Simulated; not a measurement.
TiS$_{2}$:
```
TiS2
1.0
    3.41531     0.00000     0.00000
   -1.70766     2.95775     0.00000
    0.00000     0.00000     5.79030
Ti S
1 2
Direct
  0.00000   0.00000   0.00000
  0.33333   0.66667   0.24214
  0.66667   0.33333   0.75786
```

Tensor components refer to the Cartesian frame of this cell.

Problem. Give the high-frequency dielectric tensor and the Born effective charge tensors of the independent atoms from DFPT, r²SCAN+D4 (plane waves, PAW).

Solution. 
ε∞:
```
19.9  0.00  0.00
0.00  19.9  0.00
0.00  0.00  7.40
```
Z* of atom 1 (Ti), rows: field, columns: displacement, in e:
```
8.06  0.00  0.00
0.00  8.06  0.00
0.00  0.00  1.94
```
Z* of atom 2 (S), rows: field, columns: displacement, in e:
```
-4.03   0.00   0.00
 0.00  -4.03   0.00
 0.00   0.00  -0.97
```

Static charges for comparison (Bader): Ti1 +1.86, S2 -0.93 e. Born charges measure polarisation by displacement and can exceed these by far.

Space group P-3m1 (CdI2 type). The cell was relaxed with r²SCAN+D4 under the symmetry of its start; phonons on a q-mesh show no instability. No spin polarisation was allowed.

Potentials: the earlier of the program's two PAW sets.
